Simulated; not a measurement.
Notes on ScAl

```
Sc Al
1.0
     0.00000    2.62112    2.62112
     2.62112    0.00000    2.62112
     2.62112    2.62112    0.00000
Sc Al
1 1
Direct
  0.00000 0.00000 0.00000
  0.50000 0.50000 0.50000
```

Level: r2SCAN, no spin polarisation; 500 eV; 11×11×11 Γ-centred mesh; gaussian occupations (width 0.0816 eV); the program, fixed geometry.

Is the cell too large or too small?

The pressure is 19.0 GPa (compression positive), so with the atoms held at these fractions the cell would first expand.

Which element gives electrons and which takes them?

Bader charges in e: Sc +1.11, Al -1.11. In the mean Sc gives up most and Al takes most.

What happens at the Fermi level?

It is a metal, with about 2.3 states/eV a cell as the mean within 0.25 eV of the Fermi level, mostly Sc d (64 %) and Al p (33 %).

Origin: a known structure type with other elements, at an estimated volume, so it need not be a known compound. Caveats: many states at the Fermi level without spin polarisation, so a magnetic state may lie lower; atoms or cell far from equilibrium.

Cost: the run behind this (2 atoms in its input) took 22 s of wall time on one thread (processor not recorded). The program was a development build.
